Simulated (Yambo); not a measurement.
```
CELL_PARAMETERS angstrom
      5.45971    -4.21945     0.00000
      5.45971     4.21945     0.00000
     -2.05535     0.00000     4.65102
ATOMIC_POSITIONS crystal
  O  0.22067 0.14423 0.59153
  O  0.77933 0.85577 0.40847
  O  0.85577 0.77933 0.90847
  O  0.14423 0.22067 0.09153
  O  0.16058 0.83942 0.75000
  O  0.83942 0.16058 0.25000
  O  0.00000 0.50000 0.50000
  O  0.50000 0.00000 0.00000
  Si 0.74324 0.94904 0.14030
  Si 0.25676 0.05096 0.85970
  Si 0.05096 0.25676 0.35970
  Si 0.94904 0.74324 0.64030
```

Response from Yambo on norm-conserving PBEsol (Quantum ESPRESSO, 84 Ry, without SOC) bands: 4×4×4 mesh, 157 bands, 3 Ry local-field block, 0.2 eV broadening.

### Question
Give the static electronic dielectric constant without and with local fields along each axis.

### Answer
```
field along  ε(0), independent particles  ε(0), RPA with local fields  refractive index √ε
-----------  ---------------------------  ---------------------------  -------------------
x                                   2.09                         1.93                 1.39
y                                   2.10                         1.91                 1.38
z                                   2.09                         1.97                 1.40
```
Electronic (clamped-ion) response only. PBEsol gaps are usually too small, which raises these values. Convergence of the RPA response with its 4×4×4 mesh was not tested. x, y and z are Cartesian axes of the cell as given.

Geometry of the Materials Project entry, not relaxed at this level.

This is not the ordinary phase of the substance.
